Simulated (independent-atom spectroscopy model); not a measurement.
Electron backscattering and penetration of NbCd₃

Material: NbCd₃, density 9.538 g/cm³ (from a cell in the Crystallography Open Database). Monte Carlo simulation with 6000 electron tracks, free-atom Dirac elastic cross sections and the Joy-Luo stopping power; no straggling, secondaries or channelling.

Input settings:

```yaml
task: "sem"
elements: ["Nb", "Cd"]
counts: [1, 3]
density: 9.538   # g/cm^3
beam_energy: [2, 5, 15]   # keV
tilt: 60   # deg
```

Beam tilt 60° from the normal.

| beam (keV) | backscatter coefficient | mean exit energy / beam energy | depth holding 99 % of tracks (nm) | median deposition depth (nm) | radius holding 90 % of exits (nm) |
| --- | --- | --- | --- | --- | --- |
| 2 | 0.55 | 0.74 | 28 | 6.0 | 17 |
| 5 | 0.55 | 0.78 | 100 | 25 | 60 |
| 15 | 0.57 | 0.81 | 560 | 150 | 320 |

Run: 0.58 s of CPU time on 1 thread of Intel(R) Xeon(R) Processor @ 2.60GHz (shared host), peak memory 0.87 GiB.
